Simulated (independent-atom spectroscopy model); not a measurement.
Calculated: specular X-ray reflectivity by Parratt recursion with Névot-Croce roughness and Henke factors; no beam divergence or background; θ is the grazing angle of incidence, not 2θ. Photon energy 8047.8 eV (λ = 1.5406 Å).

**Question.** A film of Cr lies on Si (density 2.33 g/cm³, roughness 0.71 nm). What thickness, density and surface roughness give this curve?

```
θ (°)  log₁₀ R
  0.1    -0.03
 0.15    -0.04
  0.2    -0.07
 0.25    -0.14
  0.3    -0.26
 0.35    -0.43
  0.4    -0.71
 0.45    -1.12
  0.5    -1.71
 0.55    -2.45
  0.6    -2.42
 0.65    -2.19
  0.7    -2.15
 0.75    -2.25
  0.8    -2.46
 0.85    -2.80
  0.9    -3.27
 0.95    -3.69
    1    -3.53
 1.05    -3.32
  1.1    -3.25
 1.15    -3.30
  1.2    -3.44
 1.25    -3.69
  1.3    -4.05
 1.35    -4.43
  1.4    -4.50
 1.45    -4.32
  1.5    -4.21
 1.55    -4.20
  1.6    -4.29
 1.65    -4.46
  1.7    -4.72
 1.75    -5.03
  1.8    -5.26
 1.85    -5.24
  1.9    -5.14
 1.95    -5.10
    2    -5.14
 2.05    -5.25
  2.1    -5.43
 2.15    -5.67
  2.2    -5.91
 2.25    -6.04
  2.3    -6.04
 2.35    -6.01
  2.4    -6.03
 2.45    -6.10
  2.5    -6.23
 2.55    -6.41
```

**Answer.** The curve was made with thickness 10 nm, density 6.11 g/cm³ and roughness 0.56 nm. In a fit the fringe spacing fixes the thickness, the fringe contrast, and the critical angle where the film's is the higher one, the density, and the decay at high angle the roughness. Three successive clear minima on this grid, from 1.4° to 2.25°, give λ/(2Δsin θ) ≈ 10 nm without a refraction correction.
